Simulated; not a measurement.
MgO:
```xyz
4
Lattice="3.4943 0.0000 0.0000 -1.7472 3.0262 0.0000 0.0000 0.0000 4.1951" Properties=species:S:1:pos:R:3 pbc="T T T"
Mg     1.7472     1.0087     3.1463
Mg     0.0000     2.0175     1.0488
O      1.7472     1.0087     1.0488
O      0.0000     2.0175     3.1463
```

Tensor components refer to the Cartesian frame of this cell.

### Question
Give the high-frequency dielectric tensor and the Born effective charge tensors of the independent atoms from DFPT, PBEsol in a plane-wave PAW code.

### Answer

ε∞:
```
3.05  0.00  0.00
0.00  3.05  0.00
0.00  0.00  3.07
```
Z* of atom 1 (Mg), rows: field, columns: displacement, in e:
```
1.77  0.00  0.00
0.00  1.77  0.00
0.00  0.00  2.01
```
Z* of atom 3 (O), rows: field, columns: displacement, in e:
```
-1.77   0.00   0.00
 0.00  -1.77   0.00
 0.00   0.00  -2.01
```

Space group P6_3/mmc. The first step of the workflow began from a Materials Project structure, measured or hypothetical; the Crystallography Open Database copy checked does not list it. It is not the phase usual at ambient conditions (space group No. 225). Symmetry was held in the PBEsol relaxation; its stability against distortions is not shown here.

Potentials: the earlier of the program's two PAW sets. The files were generated under PBE; for other functionals the program regenerates the frozen cores, and for LDA and PBEsol the local potential too.
